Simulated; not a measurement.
Is this AlB2N3 stable against decomposition?

Computed with an electronic-structure code, DFT PBE, scalar-relativistic, plane waves, PAW. Settings: cutoff 420 eV, Γ-centred meshes spaced at most about 0.3 Å⁻¹ (2π included), Gaussian smearing. No spin polarisation.

Energies over the elements count from the elements' standard structures at the same level (N₂ as a molecule), with no fitted energy shifts.

These are static total energies at zero pressure. Weakly bound directions are ill-defined at this level, which has no dispersion term (AlB2N3 P-1, BN P6_3/mmc).

The competitors are the elements and 6 reference phases of this chemical system (from databases or known types, among them AlBN2, AlN, B13N2, BN), relaxed at the same level; other known phases may be missing.

The candidate was reached from: a relaxed cell, shaken at random and relaxed again.

```
Al B N
1.0
     4.66570    0.00000    0.00000
    -2.31598    4.05072    0.00000
    -0.07701   -0.44239    7.02254
Al B N
2 4 6
Direct
  0.81042 0.81598 0.14141
  0.18958 0.18402 0.85859
  0.50257 0.17056 0.20777
  0.16238 0.51077 0.20777
  0.83762 0.48923 0.79223
  0.49743 0.82944 0.79223
  0.54971 0.16074 0.78075
  0.78717 0.78102 0.84566
  0.16936 0.54098 0.78033
  0.83064 0.45902 0.21967
  0.21282 0.21898 0.15434
  0.45029 0.83926 0.21925
```

Problem. Is it stable, and against what?

Solution. Not stable. Its formation energy is -1.056 eV/atom. The lowest competing mixture at this composition is this:

| phase | space group | source | share of atoms | ΔE_f (eV/atom) |
| --- | --- | --- | --- | --- |
| AlN | P6_3mc (No. 186) | COD | 0.3333 | -1.368 |
| BN | P6_3/mmc (No. 194) | Materials Project | 0.6667 | -1.252 |

The mixture lies at -1.291 eV/atom, and the candidate lies 0.23 eV/atom above it. The candidate matches no cell in the subsets of the Crystallography Open Database and the Materials Project at hand. The margin is far too high for a likely synthesis.
